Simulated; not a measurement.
Si in space group P6_3/mmc (No. 194; Si on 4f) under volume change, plane-wave PAW HSE06, shape and atoms relaxed at each volume.

```
V (Å³/atom)  E − E(relaxed) (meV/atom)     P (GPa)  gap on the k-mesh (eV)
-----------  -------------------------  ----------  ----------------------
18.308                      (withheld)  (withheld)              (withheld)
18.911                      (withheld)  (withheld)              (withheld)
19.515                             5.9        3.19                    0.89
20.118                             0.0        0.00                    0.96
20.722                             5.3       -2.73                    1.02
21.325                            20.1       -5.07                    1.08
21.929                            43.0       -7.06                    1.13
```

Question: What belongs in the gaps?

Answer: 
- 18.308, E − E(relaxed) (meV/atom): 58.7
- 18.308, P (GPa): 11.25
- 18.308, gap on the k-mesh (eV): 0.73
- 18.911, E − E(relaxed) (meV/atom): 24.7
- 18.911, P (GPa): 6.91
- 18.911, gap on the k-mesh (eV): 0.82

Question: What does a third-order Birch–Murnaghan fit give for V₀, B₀ and B′?

Answer: V₀ = 20.12 Å³/atom, B₀ = 98.1 GPa, B′ = 4.1.

Question: How does the gap respond to pressure near equilibrium?

Answer: dE_g/d ln V ≈ 2.2 eV, so dE_g/dP = −(dE_g/d ln V)/B₀ ≈ -22 meV/GPa (for the gap sampled on this mesh).

The first step of the workflow began from a Materials Project structure, measured or hypothetical; the Crystallography Open Database copy checked does not list it. It is not the phase usual at ambient conditions (space group No. 227). The cell was relaxed with HSE06 under the symmetry of its start; whether a distortion lowers the energy is not shown.

Potentials: the earlier of the program's two PAW sets. The files were generated under PBE; for other functionals the program regenerates the frozen cores, and for LDA and PBEsol the local potential too.
